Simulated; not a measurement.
AlN (NiAs type, space group No. 194) under volume change, DFT-HSE06 with PAW potentials, shape and atoms relaxed at each volume.

| V (Å³/atom) | E − E(relaxed) (meV/atom) | P (GPa) |
|---|---|---|
| 7.606 | 65.9 | 30.38 |
| 7.856 | 27.7 | 18.70 |
| 8.107 | 6.5 | 8.63 |
| 8.358 | 0.0 | -0.05 |
| 8.609 | 6.1 | -7.55 |
| 8.859 | 23.1 | -14.01 |
| 9.110 | 49.5 | -19.59 |

Question: What does a third-order Birch–Murnaghan fit give for V₀, B₀ and B′?

Answer: V₀ = 8.36 Å³/atom, B₀ = 269 GPa, B′ = 3.9.

Space group P6_3/mmc (NiAs type). The cell is a constructed one: a structure type filled with these elements; the Crystallography Open Database copy checked does not list it. It is not the phase usual at ambient conditions (wurtzite, space group No. 186). Symmetry was held in the HSE06 relaxation; its stability against distortions is not shown here.

Potentials: the later of the program's two PAW sets.
